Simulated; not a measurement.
Li2CeP2:
Space group P-3m1 (No. 164); a = 4.1519 Å, b = 4.1519 Å, c = 6.6565 Å, α = 90.00°, β = 90.00°, γ = 120.00°

```tsv
atom	site	symmetry	x	y	z
Li	2d	3m.	0.6667	0.3333	0.3788
Ce	1a	-3m.	0.0000	0.0000	0.0000
P	2d	3m.	0.3333	0.6667	0.2313
```

Relaxed at zero pressure with r²SCAN in a plane-wave PAW code.

Question: The volume is raised by 9 % and shape and atoms relax at that volume. What pressure results, and how do the axes share the change?

Answer: -4.1 GPa; a 2.5 %, b 2.5 %, c 3.8 %; the energy rises by 25 meV/atom.

Question: The gap sampled on the k-mesh is 0.92 eV before. And after?

Answer: 0.85 eV.

Question: Give the new structure.

Answer: 
Space group P-3m1 (No. 164); a = b = 4.2554 Å, c = 6.9069 Å, α = β = 90.00°, γ = 120.00°

| atom | site | symmetry | x | y | z |
|---|---|---|---|---|---|
| Li | 2d | 3m. | 0.6667 | 0.3333 | 0.3740 |
| Ce | 1a | -3m. | 0.0000 | 0.0000 | 0.0000 |
| P | 2d | 3m. | 0.3333 | 0.6667 | 0.2243 |

The phase is kept; no other phase was compared at this pressure.

The workflow started from a Materials Project entry (that database holds measured and hypothetical structures alike); the Crystallography Open Database copy checked does not list it. Its standing as an ambient phase is unchecked. Symmetry was held in the r²SCAN relaxation; of distortions, only those at the zone centre were tested. No spin polarisation was allowed. The 4f shell is in the valence. No Hubbard U is applied. Spin–orbit coupling is left out wherever it is not named.

Potentials: the later of the program's two PAW sets.
